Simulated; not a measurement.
Rb2TiCl6 in space group Fm-3m (No. 225; Rb on 8c, Ti on 4a, Cl on 24e) at seven volumes, r²SCAN (plane waves, PAW), atoms relaxed at each in a fixed cubic cell. One row is withheld.

```csv
V (Å³/atom),P (GPa),gap on the k-mesh (eV)
25.333,1.92,2.39
26.168,1.13,2.42
27.004,?,?
27.839,0.00,2.46
28.674,-0.39,2.48
29.509,-0.70,2.49
30.344,-0.93,2.51
```

Fit the shown pressures and predict the withheld one.

Third-order Birch–Murnaghan: P = (3/2)B₀(x^(7/2) − x^(5/2))[1 + (3/4)(B′ − 4)(x − 1)] with x = (V₀/V)^(2/3). Least squares on the six rows gives V₀ = 27.840 Å³/atom, B₀ = 14.70 GPa, B′ = 7.00. At V = 27.004, x = 1.0205 and P = 0.50 GPa. The run itself gave 0.50 GPa.

Do the same for the gap.

A parabola in y = ln(V/V₀) gives E_g = 2.46 + (0.6)y + (-1)y² eV; at y = -0.0305 that is 2.44 eV. The run gave 2.44 eV.

The workflow started from a Materials Project entry (that database holds measured and hypothetical structures alike); the Crystallography Open Database files this formula in space group No. 225, but the cells were not matched. Whether it is the stable phase at ambient conditions was not checked. The cell was relaxed with r²SCAN under the symmetry of its start; its stability against distortions is not shown here. The run is not spin-polarised. Scalar-relativistic: spin–orbit coupling is off unless named, which matters more the heavier the elements.

Potentials: the later of the program's two PAW sets.
